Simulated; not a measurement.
**Screening candidate structures of LuAg3Te3**

All numbers below come from DFT PBE, scalar-relativistic, plane waves, PAW. Each cell gets a short relaxation within its symmetry: 420 eV, a coarse mesh through Γ, smearing of 0.2 eV, at most 16 steps to 0.08 eV/Å and 0.8 GPa. No spin polarisation. Energies are free energies per atom, good to about 0.1 eV/atom between metallic cells, end volumes are rough, and groups of ends are read at 0.1 Å.

The candidates are structure types from databases with the species swapped and random cells on Wyckoff sites, with guessed sizes.

```csv
#,made from,sites,V start (Å³/atom)
1,random sites (P3m1),Lu 1a; Ag 3d; Te 3d,29.5
2,random sites (C2/m),"Lu 2b; Ag 2a, 4e; Te 2c, 4f",25.7
3,random sites (P2/m),"Lu 1b; Ag 1g, 1a, 1c; Te 2i, 1f",31.7
4,NbZn3Ga3 cell (R-3m),Lu 3a; Ag 9e; Te 9d,27.3
5,random sites (P6/mmm),Lu 1a; Ag 3f; Te 3g,28.2
6,random sites (I4mm),"Lu 2a; Ag 4b, 2a; Te 2a, 4b",31.1
7,random sites (P4/mmm),"Lu 1c; Ag 2e, 1d; Te 1a, 2g",27.2
8,random sites (Pm-3m),Lu 1b; Ag 3d; Te 3c,33.1
9,random sites (P6/mmm),"Lu 1a; Ag 3g; Te 2c, 1b",29.5
10,random sites (P6/mmm),Lu 1b; Ag 3f; Te 3g,28.2
11,random sites (P4/mmm),"Lu 1d; Ag 2h, 1c; Te 2f, 1b",31.1
12,random sites (P4mm),"Lu 1b; Ag 2c, 1a; Te 1a, 2c",25.8
13,random sites (R-3m),"Lu 3a; Ag 6c, 3b; Te 9e",30.0
14,random sites (P-6m2),"Lu 1a; Ag 1f, 2g; Te 1e, 2i",32.7
15,random sites (P4/mmm),"Lu 1b; Ag 2h, 1a; Te 2e, 1c",28.9
16,Tl3AsS3 cell (R3m),Lu 3a; Ag 9b; Te 9b,27.2
17,random sites (P-6m2),"Lu 1b; Ag 1a, 2i; Te 3k",28.5
18,random sites (P4mm),"Lu 1a; Ag 1b, 1a, 1b; Te 2c, 1b",32.7
19,random sites (P321),"Lu 1b; Ag 2d, 1a; Te 3e",29.0
20,random sites (P4mm),"Lu 1b; Ag 1a, 2c; Te 2c, 1b",30.8
21,random sites (P-6m2),"Lu 1f; Ag 2h, 1c; Te 1e, 1a, 1b",27.7
22,random sites (P4/mmm),"Lu 1c; Ag 2h, 1b; Te 2f, 1a",28.7
23,random sites (P-4m2),"Lu 1a; Ag 1b, 2g; Te 1d, 2f",25.8
24,Ca3AsCl3 cell (Pm-3m),Lu 1a; Ag 3d; Te 3c,28.2
25,random sites (R-3m),Lu 3b; Ag 9e; Te 9d,25.7
26,random sites (Pm-3m),Lu 1a; Ag 3c; Te 3d,26.4
27,La3GaBr3 cell (Pm-3m),Lu 1b; Ag 3c; Te 3d,29.0
28,random sites (P-6m2),Lu 1a; Ag 3k; Te 3j,30.8
29,random sites (P4mm),"Lu 1b; Ag 1a, 2c; Te 1a, 1b, 1a",29.6
30,random sites (P2/m),"Lu 1e; Ag 2i, 1f; Te 1d, 2l",29.0
31,NbZn3Ga3 cell (R-3m),Lu 3a; Ag 9d; Te 9e,27.3
32,random sites (P-62m),Lu 1a; Ag 3g; Te 3f,29.7
33,random sites (P6mm),"Lu 1a; Ag 2b, 1a; Te 2b, 1a",30.5
```

Question: Rank the ends, and say which starts fall together.

Answer: The lowest end, though stopped early, has space group I4mm (No. 107) and 27.5 Å³/atom; only candidate 6 reaches it. The lowest start before relaxing, candidate 8, ends close behind. 4 other ends lie within 0.1 eV/atom of it, so the top isn't resolved yet.

| # | E start (eV/atom) | E end (eV/atom) | end group | V end (Å³/atom) | finished | same end as |
| --- | --- | --- | --- | --- | --- | --- |
| 6 | 0.48 | 0.00 | I4mm | 27.5 | stopped early | - |
| 9 | 0.20 | 0.00 | P6/mmm | 25.0 | yes | - |
| 26 | 0.13 | 0.01 | Pm-3m | 30.4 | yes | - |
| 8 | 0.03 | 0.01 | Pm-3m | 30.3 | yes | 26 |
| 16 | 1.51 | 0.05 | R3m | 26.1 | yes | - |
| 1 | 3.82 | 0.07 | P3m1 | 26.4 | yes | - |
| 12 | 0.57 | 0.12 | P4mm | 28.1 | yes | - |
| 32 | 0.75 | 0.12 | P-62m | 29.5 | yes | - |
| 29 | 1.47 | 0.15 | P4mm | 31.0 | stopped early | - |
| 30 | 0.61 | 0.19 | P2/m | 26.6 | yes | - |
| 4 | 0.35 | 0.19 | R-3m | 26.9 | yes | - |
| 14 | 1.31 | 0.20 | P-6m2 | 35.8 | stopped early | - |
| 18 | 0.77 | 0.21 | P4mm | 28.7 | yes | - |
| 31 | 0.26 | 0.24 | R-3m | 26.3 | yes | - |
| 25 | 0.25 | 0.24 | R-3m | 26.4 | yes | 31 |
| 10 | 1.33 | 0.30 | P6/mmm | 27.8 | yes | - |
| 5 | 1.13 | 0.34 | P6/mmm | 26.9 | yes | - |
| 28 | 0.68 | 0.37 | P6/mmm | 28.7 | yes | - |
| 21 | 0.88 | 0.38 | P-6m2 | 28.0 | yes | - |
| 13 | 2.10 | 0.40 | R-3m | 27.9 | yes | - |
| 15 | 1.17 | 0.43 | P4/mmm | 37.1 | yes | - |
| 3 | 1.36 | 0.43 | P2/m | 40.1 | yes | - |
| 23 | 0.79 | 0.47 | P-4m2 | 29.2 | yes | - |
| 24 | 0.47 | 0.47 | Pm-3m | 28.2 | yes | - |
| 20 | 0.56 | 0.47 | P4mm | 32.4 | yes | - |
| 27 | 0.48 | 0.47 | Pm-3m | 27.7 | yes | 24 |
| 2 | 1.41 | 0.51 | C2/m | 28.9 | yes | - |
| 33 | 1.14 | 0.51 | P6mm | 34.4 | yes | - |
| 17 | 1.83 | 0.52 | P-6m2 | 35.1 | yes | - |
| 19 | 0.94 | 0.57 | P-62m | 27.8 | yes | - |
| 7 | 0.98 | 0.67 | P4/mmm | 34.5 | yes | - |
| 22 | 1.75 | 0.74 | P4/mmm | 41.3 | yes | - |
| 11 | 1.56 | 0.81 | P4/mmm | 41.3 | yes | - |

Energies count from the lowest end; groups are read at 0.1 Å. Cells stopped early, at the step cap or the time limit, are upper bounds. Ends are matched loosely, so a merged end can be a slightly distorted copy, and ends listed apart can be strained forms of one structure.

These runs have no spin–orbit coupling, which can matter for Te. The runs shown took about 90 CPU minutes on Arm Neoverse V1, a shared host. Some structure types and database cells were kept out of the candidates from the start, so a known form may be missing.
